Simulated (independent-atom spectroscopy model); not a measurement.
## X-ray reflectivity of ZrN / SiC

Calculated: specular X-ray reflectivity by Parratt recursion with Névot-Croce roughness and Henke factors; no beam divergence or background; θ is the grazing angle of incidence, not 2θ. Photon energy 10000 eV; layers from the top.

| layer | density (g/cm³) | thickness (nm) | roughness of its top (nm) |
| --- | --- | --- | --- |
| ZrN | 6.84 | 1.84 | 0.61 |
| SiC | 3.21 | substrate | 0.12 |

```tsv
θ (°)	log₁₀ R
0.1	-0.01
0.15	-0.02
0.2	-0.04
0.25	-0.91
0.3	-1.30
0.35	-1.56
0.4	-1.77
0.45	-1.94
0.5	-2.09
0.55	-2.23
0.6	-2.36
0.65	-2.49
0.7	-2.61
0.75	-2.72
0.8	-2.84
0.85	-2.95
0.9	-3.07
0.95	-3.19
1	-3.30
1.05	-3.42
1.1	-3.55
1.15	-3.67
1.2	-3.80
1.25	-3.93
1.3	-4.06
1.35	-4.20
1.4	-4.35
1.45	-4.49
1.5	-4.64
1.55	-4.79
1.6	-4.94
1.65	-5.08
1.7	-5.20
1.75	-5.31
1.8	-5.40
1.85	-5.46
1.9	-5.50
1.95	-5.52
2	-5.53
2.05	-5.54
2.1	-5.55
2.15	-5.56
2.2	-5.58
2.25	-5.59
2.3	-5.62
2.35	-5.64
2.4	-5.67
2.45	-5.70
2.5	-5.73
2.55	-5.76
```

The reflectivity stays below one half from 0.25° on. Away from its ends the grid shows no minima deeper than 0.02 in log₁₀ R, and log₁₀ R is -5.8 at 2.55°.
